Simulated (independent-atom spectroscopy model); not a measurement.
X-ray reflectivity of SiO₂ / SrTiO₃

Calculated: specular X-ray reflectivity by Parratt recursion with Névot-Croce roughness and Henke factors; no beam divergence or background; θ is the grazing angle of incidence, not 2θ. Photon energy 8047.8 eV; layers from the top.

```tsv
layer	density (g/cm³)	thickness (nm)	roughness of its top (nm)
SiO₂	1.89	2.48	0.17
SrTiO₃	5.12	substrate	0.83
```

(θ (°), log₁₀ R): (0.100, -0.01), (0.150, -0.02), (0.200, -0.03), (0.250, -0.05), (0.300, -0.12), (0.350, -0.90), (0.400, -1.41), (0.450, -1.80), (0.500, -2.14), (0.550, -2.46), (0.600, -2.77), (0.650, -3.08), (0.700, -3.41), (0.750, -3.78), (0.800, -4.22), (0.850, -4.79), (0.900, -5.70), (0.950, -5.65), (1.000, -5.07), (1.050, -4.79), (1.100, -4.64), (1.150, -4.55), (1.200, -4.50), (1.250, -4.48), (1.300, -4.47), (1.350, -4.49), (1.400, -4.51), (1.450, -4.55), (1.500, -4.59), (1.550, -4.64), (1.600, -4.69), (1.650, -4.75), (1.700, -4.82), (1.750, -4.88), (1.800, -4.95), (1.850, -5.02), (1.900, -5.09), (1.950, -5.16), (2.000, -5.23), (2.050, -5.29)

The reflectivity stays below one half from 0.35° on. Away from its ends the grid shows 1 minimum deeper than 0.02 in log₁₀ R, and log₁₀ R is -5.3 at 2.05°.
